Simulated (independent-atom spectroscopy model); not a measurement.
# Ion backscattering of BiPd₆Se

Material: BiPd₆Se, density 11.247 g/cm³ (from a DFT-relaxed cell). Calculated for a thin film: kinematic factor at the mean atomic weight, Rutherford cross section in the laboratory frame with L'Ecuyer screening, area = atoms × cross section. Energy loss, isotope splitting and nuclear resonances are left out, resolution is ideal, and atoms about as light as the ion give no peak.

Conditions: 1.5 MeV ⁴He ions, scattering angle 170°.

```
energy (keV)  assignment  relative intensity  kinematic factor  cross section (b/sr)
        1226          Se                 9.1            0.8176                  2.67
        1292          Pd               100.0            0.8612                  4.88
        1390          Bi                53.7            0.9268                  15.7
```
